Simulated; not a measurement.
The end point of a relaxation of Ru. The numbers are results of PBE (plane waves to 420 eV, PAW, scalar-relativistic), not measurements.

```cif
data_Ru4
_chemical_formula_sum 'Ru4'
_space_group_name_H-M_alt 'P 1'
_space_group_IT_number 1
_cell_length_a 2.70831
_cell_length_b 2.70831
_cell_length_c 8.70304
_cell_angle_alpha 90.000
_cell_angle_beta 90.000
_cell_angle_gamma 120.000
loop_
_space_group_symop_operation_xyz
  'x, y, z'
loop_
_atom_site_label
_atom_site_type_symbol
_atom_site_fract_x
_atom_site_fract_y
_atom_site_fract_z
_atom_site_occupancy
Ru1 Ru 0.00000 0.00000 0.00000 1
Ru2 Ru 0.00000 0.00000 0.50000 1
Ru3 Ru 0.33333 0.66667 0.25000 1
Ru4 Ru 0.66667 0.33333 0.75000 1
```

Determine the symmetry and give the standard cell with its independent sites.

Space group P6₃/mmc (No. 194); a = b = 2.7083 Å, c = 8.7030 Å, α = β = 90.00°, γ = 120.00°

```json
[
 {"atom": "Ru", "site": "2a", "symmetry": "-3m.", "x": "0.0000", "y": "0.0000", "z": "0.0000"},
 {"atom": "Ru", "site": "2c", "symmetry": "-6m2", "x": "0.3333", "y": "0.6667", "z": "0.2500"}
]
```

This is the AFLOW prototype A_hP4_194_ac (A3', as in La).

Give the shortest distances between elements (the closest pairs, up to four, under 3.6 Å).

Ru–Ru 2.68 Å.

```json
{
 "volume_per_atom": "13.82 Å³",
 "density": "12.14 g/cm³",
 "band_gap": "zero (metallic)",
 "Density of states at the Fermi level": "about 1.2 states/eV/atom (0.05 eV Fermi–Dirac broadening, 20×20×6 k-mesh)"
}
```

No spin polarisation in the result.

The run could not lose the symmetry of its start: the end is stationary, and may be a saddle point rather than a minimum.

All atoms sit on sites fixed by symmetry, so only the cell could relax.

The relaxed structure here is a generated cell of Ru: the first start was made by placing the elements on the sites of a structure type, and the end was not matched to a known phase here, so it may be hypothetical. A known form of Ru has the same space group but another cell.
